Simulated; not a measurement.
Relaxed MgSe (rock salt):

```yaml
crystal:
  lattice:
    - [0.00000, 5.47223, 5.47223]
    - [2.73611, 0.00000, 2.73611]
    - [2.73611, 2.73611, 0.00000]
  atoms:
    - { symbol: Se, position: [0.00000, 0.00000, 0.00000] }
    - { symbol: Se, position: [0.50000, 0.00000, 0.00000] }
    - { symbol: Mg, position: [0.25000, 0.50000, 0.50000] }
    - { symbol: Mg, position: [0.75000, 0.50000, 0.50000] }
```

In this cell atom 3 (Mg, nearest neighbour Se at 2.736 Å; its periodic images, 3.9 Å or more away, move with it) is moved by s along Cartesian z, unit vector (0.000, 0.000, 1.000); all other atoms and the cell stay fixed.

Method: r2SCAN (plane waves to 500 eV, PAW, scalar-relativistic). k mesh 4×8×8 (Γ-centred), Fermi-Dirac smearing 0.05 eV. E stands for the smeared free energy. MgSe was relaxed with its symmetry unable to fall. ΔE is measured from the undisplaced structure.

| s (Å) | ΔE (meV/cell) |
|---|---|
| -0.270 | 155.2 |
| -0.216 | 95.4 |
| -0.162 | withheld |
| -0.108 | 22.6 |
| -0.054 | 5.6 |
| 0.000 | 0.0 |
| 0.054 | 5.6 |
| 0.108 | 22.6 |
| 0.162 | withheld |
| 0.216 | 95.4 |
| 0.270 | 155.2 |

Problem. Fit an even polynomial form (powers 2, 4) to the given rows and predict ΔE at s = -0.162.

Solution. Least squares on the 9 given rows: ΔE = (1897)·s² + (3178)·s⁴, in meV/cell with s in Å; root-mean-square residual 0.03 meV/cell. At -0.162 the fit gives 52.0 meV/cell; the calculation gives 52.0 meV/cell, the same to the digits shown. The quadratic term alone would give 49.8 meV/cell.

(A displaced cell: forces are minus the slopes of the energy, force constants its curvatures, and phonons follow from these.)
